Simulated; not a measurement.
Sr:
```yaml
crystal:
  lattice:
    - [0.00000, 2.95975, 2.95975]
    - [2.95975, 0.00000, 2.95975]
    - [2.95975, 2.95975, 0.00000]
  atoms:
    - { symbol: Sr, position: [0.00000, 0.00000, 0.00000] }
```

Relaxed with PBEsol. Special points in fractions of this cell's reciprocal vectors: Γ (0.000, 0.000, 0.000); X (0.500, 0.000, 0.500); U (0.625, 0.250, 0.625); K (0.375, 0.375, 0.750); L (0.500, 0.500, 0.500); W (0.500, 0.250, 0.750).

Question: List the band energies nearest the Fermi level at these points for plane-wave PAW PBEsol.

Answer: In eV from the Fermi level; about four levels below and three above (degenerate sets whole), none deeper than 8.9 eV; points with the same levels are listed once.

```csv
k,below,above
Γ,-3.76,2.39 2.39 2.39
X,-0.72,0.28 1.17 5.10
U,-0.14,0.21 0.90 3.55
L,-1.18,0.14 2.22 2.22
W,–,0.03 0.65 0.65
```

Space group Fm-3m (fcc (Cu type)). Symmetry was held in the PBEsol relaxation. Spin–orbit coupling is left out wherever it is not named.

Potentials: the earlier of the program's two PAW sets. The files were generated under PBE; for other functionals the program regenerates the frozen cores, and for LDA and PBEsol the local potential too.
